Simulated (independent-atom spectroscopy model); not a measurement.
**X-ray reflectivity of Cr / Cu / AlAs / HfN / SiO₂**

Model calculation of the specular X-ray reflectivity by Parratt recursion with Névot-Croce roughness and Henke factors; no beam divergence or background; θ is the grazing angle of incidence, not 2θ. Photon energy 10000 eV; layers from the top.

| layer | density (g/cm³) | thickness (nm) | roughness of its top (nm) |
| --- | --- | --- | --- |
| Cr | 6.22 | 1.7 | 0.57 |
| Cu | 7.79 | 5.63 | 0.39 |
| AlAs | 3.41 | 2.97 | 0.86 |
| HfN | 12.79 | 2.09 | 0.54 |
| SiO₂ | 2.2 | substrate | 0.4 |

(θ (°), log₁₀ R): (0.100, -0.03), (0.150, -0.05), (0.200, -0.09), (0.250, -0.19), (0.300, -0.44), (0.350, -1.08), (0.400, -1.40), (0.450, -1.20), (0.500, -1.28), (0.550, -1.62), (0.600, -2.19), (0.650, -2.29), (0.700, -2.01), (0.750, -1.95), (0.800, -2.09), (0.850, -2.41), (0.900, -2.90), (0.950, -3.12), (1.000, -2.97), (1.050, -2.95), (1.100, -3.13), (1.150, -3.52), (1.200, -3.95), (1.250, -3.84), (1.300, -3.70), (1.350, -3.77), (1.400, -4.06), (1.450, -4.63), (1.500, -5.01), (1.550, -4.67), (1.600, -4.59), (1.650, -4.83), (1.700, -5.58), (1.750, -6.28), (1.800, -5.22), (1.850, -5.00), (1.900, -5.10), (1.950, -5.50), (2.000, -6.03), (2.050, -5.61), (2.100, -5.28), (2.150, -5.22), (2.200, -5.35), (2.250, -5.64), (2.300, -5.97), (2.350, -5.93), (2.400, -5.76), (2.450, -5.71), (2.500, -5.81), (2.550, -6.04), (2.600, -6.32), (2.650, -6.46), (2.700, -6.43), (2.750, -6.41), (2.800, -6.48), (2.850, -6.64), (2.900, -6.86), (2.950, -7.07), (3.000, -7.18), (3.050, -7.22)

The reflectivity stays below one half from 0.3° on. Away from its ends the grid shows 9 minima deeper than 0.02 in log₁₀ R, and log₁₀ R is -7.2 at 3.05°.
